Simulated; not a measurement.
With HSE06 (plane waves, PAW), ZnO in the zinc blende structure (F-43m) relaxes to a = 4.570 Å. O has 4 nearest neighbours from 1.98 Å (tetrahedral); Zn has 4 nearest neighbours from 1.98 Å (tetrahedral).

The Kohn–Sham gap is 2.38 eV (direct). The valence maximum lies at Γ and the conduction minimum at Γ.

The bulk modulus is 145 GPa. Bader charges are O -1.29, Zn +1.29 e.

A made-up cell: these elements were put on the sites of a structure type; the Crystallography Open Database files this formula in space group No. 216, but the cells were not matched. It is not the phase usual at ambient conditions (space group No. 186). Symmetry was held in the HSE06 relaxation; its stability against distortions is not shown here. The hybrid was solved on a coarse mesh, the path and, where they were found, the r²SCAN edge points; its band edges are the extreme levels among these.

Potentials: the later of the program's two PAW sets.
